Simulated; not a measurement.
AgW in space group Cmcm (No. 63; Ag on 4c, W on 4c) under volume change, the unnamed program at the PBEsol level (PAW), shape and atoms relaxed at each volume.

```csv
V (Å³/atom),E − E(relaxed) (meV/atom),P (GPa)
14.880,98.4,23.50
15.371,(withheld),(withheld)
15.861,9.6,6.48
16.352,0.0,0.00
16.842,8.5,-5.39
17.333,32.0,-9.84
17.823,(withheld),(withheld)
```

Problem. Complete the blanks.

Solution. 
- 17.823, E − E(relaxed) (meV/atom): 67.9
- 17.823, P (GPa): -13.47
- 15.371, E − E(relaxed) (meV/atom): 41.0
- 15.371, P (GPa): 14.24

Problem. What does a third-order Birch–Murnaghan fit give for V₀, B₀ and B′?

Solution. V₀ = 16.35 Å³/atom, B₀ = 196 GPa, B′ = 5.1.

The start of the workflow was typed in or built on a structure type; neither database checked (COD, Materials Project) lists it. Its standing as an ambient phase is unchecked. The PBEsol relaxation kept the symmetry of its start; whether a distortion lowers the energy is not shown. The run is not spin-polarised. Its formation energy is positive at this level, so the cell may be metastable or incomplete. Scalar-relativistic: spin–orbit coupling is off unless named, which matters more the heavier the elements.

Potentials: the earlier of the program's two PAW sets. The files were generated under PBE; for other functionals the program regenerates the frozen cores, and for LDA and PBEsol the local potential too.
